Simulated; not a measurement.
MgAl$_{2}$O$_{4}$ (spinel, space group No. 227) at seven volumes, plane-wave PAW PBE, atoms relaxed at each in a fixed cubic cell. One row is withheld.

```csv
V (Å³/atom),P (GPa),gap on the k-mesh (eV)
8.855,20.68,6.05
9.147,?,?
9.439,5.87,5.42
9.731,0.00,5.13
10.023,-5.04,4.86
10.315,-9.38,4.60
10.607,-13.10,4.35
```

**Question.** Fit the shown pressures and predict the withheld one.

**Answer.** P = (3/2)B₀(x^(7/2) − x^(5/2))[1 + (3/4)(B′ − 4)(x − 1)] with x = (V₀/V)^(2/3). Least squares on the six rows gives V₀ = 9.731 Å³/atom, B₀ = 181 GPa, B′ = 4.05. At V = 9.147, x = 1.0421 and P = 12.70 GPa. The run itself gave 12.71 GPa.

**Question.** Do the same for the gap.

**Answer.** A parabola in y = ln(V/V₀) gives E_g = 5.13 + (-9.4)y + (4)y² eV; at y = -0.0619 that is 5.73 eV. The run gave 5.73 eV.

Space group Fd-3m (spinel). The cell was relaxed with PBE under the symmetry of its start.

Potentials: the earlier of the program's two PAW sets.
